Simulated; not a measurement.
BeSe (zinc blende, F-43m), PBEsol (plane waves, PAW). The conduction-band minimum lies at X, with 3 equivalent valleys. Second derivatives d²E/dk² of the lowest band at one valley (eV·Å²), along Cartesian directions:

```csv
direction,d²E/dk²
[100],9.077
[010],29.20
[001],29.20
[110],19.14
[101],19.14
[011],29.17
```

Problem. Find the principal effective masses, the density-of-states mass and the conductivity mass.

Solution. Off-diagonal terms follow from H_xy = H[110] − (H_xx + H_yy)/2, and m*/mₑ = 7.620 eV·Å² over each eigenvalue: 0.26, 0.26, 0.84. One valley's DOS mass (m₁m₂m₃)^(1/3) = 0.39, conductivity mass 3/(Σ 1/mᵢ) = 0.34 mₑ.

Problem. What effective density of states Nc follows at 300 K for parabolic valleys?

Solution. Nc = 2.509e19 × 3 × (0.39)^(3/2) ≈ 1.8e19 cm⁻³.

The PBEsol relaxation kept the symmetry of its start. Scalar-relativistic: spin–orbit coupling is off unless named, which matters more the heavier the elements.

Potentials: the earlier of the program's two PAW sets. The files were generated under PBE; for other functionals the program regenerates the frozen cores, and for LDA and PBEsol the local potential too.

Edges and masses are those of Kohn–Sham bands, whose gap is no quasiparticle gap.
